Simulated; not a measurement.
Here is the system:

Starting cell, TiO$_{2}$ (rutile):

```
CELL_PARAMETERS angstrom
      4.64343     0.00000     0.00000
      0.00000     4.64343     0.00000
      0.00000     0.00000     2.96381
ATOMIC_POSITIONS crystal
  Ti 0.00000 0.00000 0.00000
  Ti 0.50000 0.50000 0.50000
  O  0.30513 0.30513 0.00000
  O  0.80513 0.19487 0.50000
  O  0.19487 0.80513 0.50000
  O  0.69487 0.69487 0.00000
```

The atoms are displaced by Q × the pattern below (from a DFPT mode at Γ, largest move 1; Q in Å), at fixed cell. It is one choice among 2 degenerate patterns.

```
atom       x       y      z
----  ------  ------  -----
Ti1   -0.331  -0.665  0.000
Ti2    0.331  -0.665  0.000
O3     0.100   0.995  0.000
O4    -0.100   0.995  0.000
O5    -0.100   0.995  0.000
O6     0.100   0.995  0.000
```

Level of theory: PBE (plane waves to 420 eV, PAW, scalar-relativistic). k mesh 7×7×11 (Γ-centred), fixed occupations. TiO2 is run without spin polarisation. TiO2 was relaxed with its symmetry unable to fall. ΔE is measured from the undisplaced structure.

The scan covers Q from -0.066 to 0.066 Å in 13 points.

Problem. Is the energy the same for equal positive and negative displacements?

Solution. Even: the same for both signs.

Problem. Which space group does the distorted structure have?

Solution. Pmn2_1 (No. 31), lowered from P4_2/mnm.

Problem. What is the energy change at Q = 0.066 Å?

Solution. 1.9 meV/cell.

Problem. What harmonic wavenumber does the curvature at Q = 0 give?

Solution. 74i cm⁻¹.

(A displaced cell: forces are minus the slopes of the energy, force constants its curvatures, and phonons follow from these.)
